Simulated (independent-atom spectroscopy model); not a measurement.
Electron backscattering and penetration of PrTlMo₂O₈

Material: PrTlMo₂O₈, density 5.498 g/cm³ (from a DFT-relaxed cell). Monte Carlo simulation with 6000 electron tracks, free-atom Dirac elastic cross sections and the Joy-Luo stopping power; no straggling, secondaries or channelling.

Beam tilt 60° from the normal.

```
beam (keV)  backscatter coefficient  mean exit energy / beam energy  depth holding 99 % of tracks (nm)  median deposition depth (nm)  radius holding 90 % of exits (nm)
         3                     0.49                            0.74                                 81                            19                                 52
        20                     0.56                            0.80                               1500                           400                                890
        50                     0.57                            0.81                               6900                          1800                               3900
```

Run: 1.3 s of CPU time on 1 thread of Intel(R) Xeon(R) Processor @ 2.60GHz (shared host), peak memory 0.87 GiB.
